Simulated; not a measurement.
With plane-wave PAW PBE, TePb in the NiAs type structure (P6_3/mmc) relaxes to a = 4.569 Å, c = 7.964 Å. Te has 6 nearest neighbours from 3.31 Å (trigonal prismatic); Pb has 6 nearest neighbours from 3.31 Å (octahedral). Its formation energy from the elements is -370 meV/atom, with no fitted shifts.

It is gapped at this level: 0.09 eV (indirect). The valence maximum lies on the Y–Γ line, 33 % of the way from Y and the conduction minimum at Γ. The electron mass is 0.041, 0.089, 0.089 mₑ (principal values). The hole mass is 0.16, 0.42, 0.42 mₑ (principal values).

The workflow started from a Materials Project entry (that database holds measured and hypothetical structures alike); the Crystallography Open Database copy checked does not list it. It is not the phase usual at ambient conditions (space group No. 225). The PBE relaxation kept the symmetry of its start; its stability against distortions is not shown here. Point labels and valley counts follow the cell and symmetry of the run, lower than the named group. The references are the lowest solids computed at this level, not always the standard phases. Spin–orbit coupling is left out wherever it is not named.

Potentials: the later of the program's two PAW sets.
